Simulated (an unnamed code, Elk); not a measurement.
# YIn (Pm-3m): two all-electron programs compared

```
Y In
1.0
     3.81000    0.00000    0.00000
     0.00000    3.81000    0.00000
     0.00000    0.00000    3.81000
Y In
1 1
Direct
  0.50000 0.50000 0.50000
  0.00000 0.00000 0.00000
```

Cell and positions are as listed in the database, not relaxed. Both programs use PBEsol, scalar-relativistic bands, a 8×8×8 mesh for the density and a 12×12×12 mesh for the levels. Elk 11.2.3 with local patches: APW+lo, RKmax 7.5, extra and conduction local orbitals on the fine mesh. The unnamed code: LAPW with a basis error target of 1 meV/atom.

(1) How do the interband spectra along x compare, as means of ε₂ over windows of 3 eV (independent particles; Gaussian lines of σ = 0.15 eV in the unnamed code, Lorentzian lines of half width 0.11 eV in Elk)?

Results:

(1) 

```tsv
window (eV)	Elk	unnamed code	unnamed code/Elk
3 to 6	6.68	6.63	0.99
6 to 9	2.00	1.91	0.96
9 to 12	0.49	0.45	0.92
12 to 15	0.26	0.24	0.91
15 to 18	0.25	0.24	0.97
18 to 21	0.19	0.17	0.91
21 to 24	0.68	0.69	1.02
```

Lorentzian tails move some weight between windows, most of all next to a gap or a strong peak.

Caveats: filled d bands lie too high at this level, so their transitions start too early; these sums move with the mesh, by several per cent and more for small sheets; Fermi surface not resolved by the mesh.

Wall-clock times with 2 atoms in the input: PBEsol band structure in the unnamed code, 63 s on one thread of Intel Xeon Platinum 8488C (Sapphire Rapids). Time covers all that its run computed. The hosts were shared, and the unnamed code was a development build.
